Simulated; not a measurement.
RbLiBr₂, ordered on the rocksalt lattice (P4/mmm) with 4 atoms a cell, relaxed with r2SCAN, was run in a plane-wave code under altered settings. All numbers are computed, without spin polarisation but where a row says otherwise.

```yaml
crystal:
  lattice:
    - [4.58042, 0.00000, 0.00000]
    - [0.00000, 4.58042, 0.00000]
    - [0.00000, 0.00000, 6.46373]
  atoms:
    - { symbol: Li, position: [0.00000, 0.00000, 0.00000] }
    - { symbol: Br, position: [0.00000, 0.00000, 0.50000] }
    - { symbol: Rb, position: [0.50000, 0.50000, 0.50000] }
    - { symbol: Br, position: [0.50000, 0.50000, 0.00000] }
```

The base run's other keys:
```yaml
kpoints:
  mp_grid: { grid: [4, 4, 2] }
hamiltonian:
  xc: hse06
scf:
  occupations: { method: fixed }
  n_extra_bands: 5
```

It takes 11 iterations with 2677 plane waves at 420 eV and 12 k points, and leaves a mean stress of +0.20 GPa. The gap over this mesh is 4.800 eV.

Outcomes, with energy and stress as changes against the base:
```
                                  setting        outcome  ΔF (meV/atom)  Δ mean stress (GPa)  gap on the mesh (eV)  iterations
    PBE hybrid, exx coeff 1.0, unscreened      converged              –                 -0.9                11.294          17
PBE hybrid, exx coeff 0.35, omega 0.3 1/Å      converged              –                 -0.1                 4.954          12
                          scf.max_iter: 2  not converged              –                    –                     –           4
                      scf.mixing.ndim: 30      converged            0.0                  0.0                 4.800          11
```
A dash marks a value that wasn't obtained or can't be compared. Stress is positive in compression. The base's mesh is coarse for a hybrid, so its own values aren't converged.

- PBE hybrid, exx coeff 1.0, unscreened. That is 100 % exact exchange, at all ranges, against HSE06's 25 % screened at 0.208 1/Å. The mean stress moves by -0.9 GPa and the gap on the mesh by +6.494 eV (to 11.294). Totals of different functionals aren't comparable.
- PBE hybrid, exx coeff 0.35, omega 0.3 1/Å. That is 35 % exact exchange, screened with ω = 0.3 1/Å, against HSE06's 25 % screened at 0.208 1/Å. The mean stress moves by -0.1 GPa and the gap on the mesh by +0.154 eV (to 4.954). Totals of different functionals aren't comparable.
- scf.max_iter: 2. The calculation stopped without meeting its thresholds. It stopped after 4 iterations; the base needs 11. Nothing that it printed is a property of the solid. Error: did not converge after 2 iterations: dr2 = 1.19e-3 (threshold 1.00e-7), under the density mixer `msr1`, which `scf.mixing.algorithm: auto` chose by the deck's other keys (type `scf.mixing.algorithm: msr1` to keep it); this is the SCF of exchange-loop cycle 1 […]

Within 1 meV an atom, 0.1 GPa and 0.005 eV of the base stay: scf.mixing.ndim: 30.

The runs are scalar-relativistic, without spin-orbit coupling.

The stress of a hybrid is loosely converged in these runs.

The meshes of the hybrids are coarse, so their gaps aren't converged to the digits shown.

Cost: 5 timed runs behind this (inputs of 4 atoms; 1 unconverged or failed) lasted 2.6 to 14 s of wall time each (median 9.8 s), on 4 threads (processor not recorded). Of these: HSE06 single point, 9.8 s. Launch command: `dft run input.yaml --threads 4 --pin off --max-ram 3686MiB --backend cpu --events-out ev --progress --plain --runs-dir out`. The program was a development build.
